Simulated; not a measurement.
Here is the system:

Cs$_{2}$NaLaCl$_{6}$:
```
CELL_PARAMETERS angstrom
      0.00000     5.32959     5.32959
      5.32959     0.00000     5.32959
      5.32959     5.32959     0.00000
ATOMIC_POSITIONS crystal
  Cs 0.75000 0.75000 0.75000
  Cs 0.25000 0.25000 0.25000
  Na 0.50000 0.50000 0.50000
  La 0.00000 0.00000 0.00000
  Cl 0.74600 0.25400 0.25400
  Cl 0.25400 0.74600 0.74600
  Cl 0.25400 0.74600 0.25400
  Cl 0.74600 0.25400 0.74600
  Cl 0.25400 0.25400 0.74600
  Cl 0.74600 0.74600 0.25400
```

This is the LDA-relaxed structure.

All from the unnamed program at the LDA level (PAW), unless another level is named. Predict the electronic dielectric constant ε∞ (DFPT).

2.96.

And the Born charges (a third of the trace)?

Cs +1.33, Na +1.24, La +3.54, Cl -1.24 e.

Space group Fm-3m. The first step of the workflow began from a Materials Project structure, measured or hypothetical; the Crystallography Open Database copy checked does not list it. Whether it is the stable phase at ambient conditions was not checked. The LDA relaxation kept the symmetry of its start; phonons on a q-mesh show weakly imaginary modes. Spin–orbit coupling is left out wherever it is not named.

Potentials: the later of the program's two PAW sets.
